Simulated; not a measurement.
A starting guess for HfS₂:

```xyz
3
Lattice="0.0000 3.0330 3.0330 3.0330 0.0000 3.0330 3.0330 3.0330 0.0000" Properties=species:S:1:pos:R:3 pbc="T T T"
Hf     0.0000     0.0000     0.0000
S      1.5165     1.5165     1.5165
S      4.5495     4.5495     4.5495
```

Problem. What pressure does the unnamed program at the PBE level (PAW) find here?

Solution. 10.3 GPa.

Problem. Cell and atoms are relaxed under the start's symmetry. What changes?

Solution. The volume grows by 8.5 % and the energy changes by -48 meV/atom; space group Fm-3m. Structure at the end of this first relaxation, on a coarse k-mesh:
```xyz
3
Lattice="0.0000 3.1169 3.1169 3.1169 0.0000 3.1169 3.1169 3.1169 0.0000" Properties=species:S:1:pos:R:3 pbc="T T T"
Hf     0.0000     0.0000     0.0000
S      1.5585     1.5585     1.5585
S      4.6754     4.6754     4.6754
```

The cell is a constructed one: a structure type filled with these elements; neither database checked (COD, Materials Project) lists it. Its standing as an ambient phase is unchecked. The cell was relaxed with PBE under the symmetry of its start; its stability against distortions is not shown here. No spin polarisation was allowed. Scalar-relativistic: spin–orbit coupling is off unless named, which matters more the heavier the elements.

Potentials: the later of the program's two PAW sets.
